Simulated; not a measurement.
NiSb in space group P6_3/mmc (No. 194; Ni on 4f, Sb on 2a, Sb on 2d) is relaxed with r²SCAN (plane waves, PAW). What lattice parameters of the conventional cell result?

a = 3.905 Å, c = 10.621 Å.

Give the free coordinates with the occupied sites.

In one choice of origin and axes:

```
atom  site  symmetry       x       y       z
----  ----  --------  ------  ------  ------
Ni      4f       3m.  0.3333  0.6667  0.1288
Sb      2a      -3m.  0.0000  0.0000  0.0000
Sb      2d      -6m2  0.6667  0.3333  0.2500
```

Is it a metal or does it have a gap at this level?

No gap at this level.

The cell is a constructed one: a structure type filled with these elements; the Crystallography Open Database files this formula in space group No. 194, but the cells were not matched. Its standing as an ambient phase is unchecked. The r²SCAN relaxation kept the symmetry of its start; whether a distortion lowers the energy is not shown. The workflow began spin-polarised and lost its moments. Spin–orbit coupling is left out wherever it is not named.

Potentials: the later of the program's two PAW sets.
